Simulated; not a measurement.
K2ZnI4, in the lowest of the structures calculated here: P2₁/m (No. 11), mP14; a = 7.837 Å, b = 8.174 Å, c = 9.675 Å, α = γ = 90.00°, β = 108.22°; K 2e (0.217, 0.250, 0.552); K 2e (0.259, 0.250, 0.067); Zn 2e (0.222, 0.750, 0.300); I 2e (0.595, 0.250, 0.423); I 4f (0.001, 0.001, 0.241); I 2e (0.418, 0.750, 0.126). The numbers are results of r2SCAN (plane waves to 500 eV, PAW, scalar-relativistic), not measurements. Element references, the lowest calculated here: K (body-centred cubic, the ambient form, with a very slight residual distortion), Zn (P6₃/mmc), I (Cmce).

Total energies (eV/atom, σ → 0; comparable only within this code, potentials and settings):

```json
[
 {"phase": "K2ZnI4 (P2₁/m)", "E (eV/atom)": "-5218.821"},
 {"phase": "K (bcc, very slightly distorted)", "E (eV/atom)": "-1542.479"},
 {"phase": "Zn (P6₃/mmc)", "E (eV/atom)": "-3325.669"},
 {"phase": "I (Cmce)", "E (eV/atom)": "-7528.023"}
]
```

Question: What is the formation energy of this P2₁/m form of K2ZnI4 from the elements?

Answer: E_f = -5218.821 − [2 × (-1542.479) + 1 × (-3325.669) + 4 × (-7528.023)] / 7 = -1.29 eV/atom (-9.0 eV per formula unit).

Static energies, no anion corrections, no zero-point energy. Values are rounded to 0.01 eV/atom. Spin-orbit coupling is missing from these energies, which matters for elements this heavy. The compounds carry no spin polarisation.
